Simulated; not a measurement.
## MoSi2-type PaGe2

Method: LDA, scalar-relativistic; collinear spin; PAW, 420 eV, 12×12×12 k-mesh, Gaussian smearing of 0.05 eV. The datasets are the program's generated set soft_2.

```cif
data_structure
_symmetry_space_group_name_H-M 'I4/mmm'
_symmetry_Int_Tables_number 139
_cell_length_a 3.9891
_cell_length_b 3.9891
_cell_length_c 7.9520
_cell_angle_alpha 90.000
_cell_angle_beta 90.000
_cell_angle_gamma 90.000
_cell_volume 126.54
loop_
_atom_site_label
_atom_site_type_symbol
_atom_site_symmetry_multiplicity
_atom_site_Wyckoff_symbol
_atom_site_fract_x
_atom_site_fract_y
_atom_site_fract_z
_atom_site_occupancy
Pa1 Pa 2 a 0.00000 0.00000 0.00000 1
Ge1 Ge 4 e 0.00000 0.00000 0.35256 1
```

This is a trial structure made by placing the elements on a prototype's sites, so it needn't be the stable form.

Cell and atoms are those of this level's equilibrium.

The run used a cell of 3 atoms; the mesh refers to it.

```yaml
Volume: 21.09 Å³/atom
Formation_energy_from_the_elements_0_K_uncorrected: -0.16 eV/atom
```

(1) What does LDA give for the band gap?

(2) Estimate the site spin moments at this level of theory (LDA).

(3) Estimate the f electrons (orthogonalised atomic orbitals) at this level of theory (LDA).

Answers:

(1) zero (metallic).

(2) none.

(3) Pa 1.76.

With 41 valence electrons in the calculation's cell and no magnetic order, the bands, two electrons each, can't all be full or empty: band theory demands a metal. (Only strong correlation, outside this picture, could make a Mott insulator of it.)

Scalar-relativistic only: spin–orbit splittings of the heavy atoms' levels are missing. The run wasn't fully tested for a lower electronic state. The starting moments died out; a magnetic state reached from other starts isn't excluded.

Time and hardware: the run behind this (3 atoms in its input, 2 SCF iterations) took 59 s of wall time on 4 threads (processor not recorded). Command: `dft run input.yaml --threads 4 --pin off --max-ram 4096MiB --backend cpu --events-out ev --progress --plain --runs-dir out`. The program was a development build.
